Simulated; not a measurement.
**Question.** Name crystals whose computed values (DFT-LDA with PAW potentials) fall in these windows: Θ_D (K) 190 to 230; G_Hill (GPa) 21 to 29; highest Γ mode, no LO–TO term (cm⁻¹) 160 to 230.

**Answer.** 

```csv
crystal,Θ_D (K),G_Hill (GPa),"highest Γ mode, no LO–TO term (cm⁻¹)"
"TePd, NiAs type",204,26.1,191
"Ge2Sb2Te5, P-3m1 (Pearson symbol hP9)",215,26.4,183
"ZnCdSe2, P-4m2 (Zn on 1c, Cd on 1a, Se on 2g)",228,22.3,212
"ZrRh, CsCl type",217,25.9,165
"ZnCdSe2, P3m1 (Zn on 1a, Cd on 1c, Se on 1c, Se on 1a)",222,21.3,217
```
Others may fit too.

Standing as an ambient phase not checked: TePd, NiAs type; ZnCdSe2, P-4m2 (Zn on 1c, Cd on 1a, Se on 2g); ZrRh, CsCl type; ZnCdSe2, P3m1 (Zn on 1a, Cd on 1c, Se on 1c, Se on 1a). Weakly bound layers, chains or molecules computed without a dispersion correction, so cells and soft constants are ill determined: Ge2Sb2Te5, P-3m1 (Pearson symbol hP9). Its layers are stacked in the Petrov order, with Ge next to the Te–Te gap and Sb inside the block; the Kooi order, with Ge and Sb swapped, is another structure of the same space group. All cells were relaxed under the symmetry of their starts (and spin orders); stability against distortions was not tested throughout. Rows with no word on spin ran without spin polarisation. Spin–orbit coupling is left out wherever it is not named.

Potentials: the later of the program's two PAW sets.
